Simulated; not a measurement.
# Does relaxation matter for the field gradients of CdSe with Sb replacing Se?

Start: a supercell of CdSe (wurtzite type, P6_3mc) built from an entry of the Crystallography Open Database (COD) (the entry's cell lengths or inner coordinates differ somewhat from later room-temperature determinations), with all atoms left at the host's positions.

```cif
data_Cd16SbSe15
_symmetry_space_group_name_H-M 'P3m1'
_symmetry_Int_Tables_number 156
_cell_length_a 8.6000
_cell_length_b 8.6000
_cell_length_c 14.0400
_cell_angle_alpha 90.000
_cell_angle_beta 90.000
_cell_angle_gamma 120.000
loop_
_atom_site_label
_atom_site_type_symbol
_atom_site_symmetry_multiplicity
_atom_site_Wyckoff_symbol
_atom_site_fract_x
_atom_site_fract_y
_atom_site_fract_z
Cd1 Cd 1 a 0.0000 0.0000 0.0000
Cd2 Cd 1 a 0.0000 0.0000 0.5000
Cd3 Cd 3 d 0.0000 0.5000 0.0000
Cd4 Cd 3 d 0.0000 0.5000 0.5000
Cd9 Cd 3 d 0.1667 0.8333 0.2500
Cd10 Cd 3 d 0.1667 0.8333 0.7500
Cd15 Cd 1 c 0.6667 0.3333 0.2500
Cd16 Cd 1 c 0.6667 0.3333 0.7500
Sb Sb 1 a 0.0000 0.0000 0.1925
Se18 Se 1 a 0.0000 0.0000 0.6925
Se19 Se 3 d 0.0000 0.5000 0.1925
Se20 Se 3 d 0.0000 0.5000 0.6925
Se25 Se 3 d 0.1667 0.8333 0.4425
Se26 Se 3 d 0.1667 0.8333 0.9425
Se31 Se 1 c 0.6667 0.3333 0.4425
Se32 Se 1 c 0.6667 0.3333 0.9425
```

One atom of each set is listed.

The numbers come from a DFT calculation (PBE, plane waves and PAW, scalar-relativistic, 420 eV cutoff, Γ-centred 3×3×2 k-points, Fermi–Dirac smearing 0.01 eV, cell charge -1).

The largest force at the start is 0.61 eV/Å. Relaxing the ions at fixed cell moves them by 0.172 Å at most (atom 16, Cd) and 0.081 Å rms.

```
site  moved (Å)                   first shell before                    first shell after  V_zz before (10²¹ V/m²)  η before
 Cd1      0.063       3 Se at 2.61 Å, 1 Sb at 2.70 Å       3 Se at 2.65 Å, 1 Sb at 2.69 Å                    -5.02      0.00
 Cd2      0.020                  4 Se at 2.61–2.70 Å                  4 Se at 2.62–2.66 Å                     3.38      0.00
 Cd3      0.081                  4 Se at 2.61–2.70 Å                  4 Se at 2.62–2.65 Å                     2.39      0.14
 Cd4      0.070                  4 Se at 2.61–2.70 Å                  4 Se at 2.62–2.63 Å                     3.55      0.13
 Cd9      0.099  3 Se at 2.61–2.70 Å, 1 Sb at 2.61 Å  3 Se at 2.63–2.65 Å, 1 Sb at 2.67 Å                    -7.75      0.76
Cd10      0.032                  4 Se at 2.61–2.70 Å                  4 Se at 2.61–2.64 Å                     2.02      0.01
Cd16      0.172                  4 Se at 2.61–2.70 Å                  4 Se at 2.61–2.63 Å                     2.74      0.00
  Sb      0.080                  4 Cd at 2.61–2.70 Å                  4 Cd at 2.67–2.69 Å                     1.36      0.00
Se19      0.038                  4 Cd at 2.61–2.70 Å                  4 Cd at 2.62–2.63 Å                    -4.34      0.25
Se20      0.055                  4 Cd at 2.61–2.70 Å                       4 Cd at 2.63 Å                    -2.42      0.13
Se26      0.120                  4 Cd at 2.61–2.70 Å                  4 Cd at 2.61–2.65 Å                    -3.08      0.30
Se31      0.124                  4 Cd at 2.61–2.70 Å                  4 Cd at 2.62–2.67 Å                    -2.23      0.00
Se32      0.078                  4 Cd at 2.61–2.70 Å                  4 Cd at 2.61–2.65 Å                    -1.04      0.00
```

(1) What are V_zz and η after the relaxation?

## Answers

(1) 

| site | V_zz after | η after | change of V_zz |
| --- | --- | --- | --- |
| Cd1 | -5.72 | 0.00 | -0.70 |
| Cd2 | 2.21 | 0.00 | -1.17 |
| Cd3 | -1.93 | 0.74 | -4.32 |
| Cd4 | -0.82 | 0.64 | – |
| Cd9 | -6.13 | 0.15 | +1.62 |
| Cd10 | 0.96 | 0.24 | – |
| Cd16 | -2.71 | 0.00 | -5.45 |
| Sb | 2.33 | 0.00 | +0.97 |
| Se19 | -6.01 | 0.28 | -1.67 |
| Se20 | -0.86 | 0.61 | +1.56 |
| Se26 | -3.34 | 0.88 | -0.26 |
| Se31 | -0.68 | 0.00 | +1.55 |
| Se32 | 1.77 | 0.00 | +2.81 |

The largest change of V_zz along a kept axis is on Cd16, from 2.74 to -2.71. In per cent, |V_zz| changes by -34 to +14 on Cd, -70 to +38 on Se (all sites that start above 2, bar those whose gradient vanishes or changes sign or whose main axis turns by over 40°). Where |V_zz| stays above 0.1 and the axes keep their order, η moves most on Cd9, from 0.76 to 0.15. On Se19, Se26, Cd3 V_xx and V_yy change places (or their axes turn by over 50°), so the two values of η hide a larger change. V_zz changes sign on Cd16 (same axis), Cd3 (axis turned by 25°), Se32 (same axis). On Cd4, Cd10 the largest principal value lies along another axis in the second run, so the two V_zz can't be compared directly. The table leaves out 3 of the 16 sites, with |V_zz| up to 4.68; their tensors move by 1.23 at most along any direction. The statements above cover all sites. The host's own positions weren't relaxed first, so part of the change far from the defect can be the host's relaxation.

The run isn't spin-polarised, and a state with spin may lie lower. The defect repeats with the cell of 32 atoms, so it feels its images: sites between two images don't show the values beside a lone defect, and zeros or small values of η there can come from the images' arrangement. Cd and Se carry a gradient in the pure host already, so the values there aren't the defect's effect alone. A uniform background compensates the cell's charge. The defect cell has no gap above 0.1 eV on its mesh, so the values can hang on the smearing and the k-mesh. Without spin–orbit coupling (the program notes it for Cd and Sb) the gradients can shift by some per cent, and by up to a factor of two, as the program warns. With these PAW files V_zz is typically within 2 to 3 % of all-electron values, but misses above 10 % occur on Sb.
Before: The neighbours have not yet relaxed around the defect (largest force 0.61 eV/Å), so a real crystal will differ.
After: The relaxation keeps the site symmetry 3m of the start, so the impurity can move only along its axis; a distortion that would localise the partly filled state isn't explored.

Cost: of two timed runs behind this (inputs of 32 atoms), the shorter needed 2.2 min of wall time and the longer 7.4 min, on 4 threads of Arm Neoverse V1. Launch command: `dft run input.yaml --threads 4 --pin off --max-ram 8192MiB --backend cpu --events-out ev --progress --plain --runs-dir out`. The machines were shared, so the times are rough. The program was a development build.
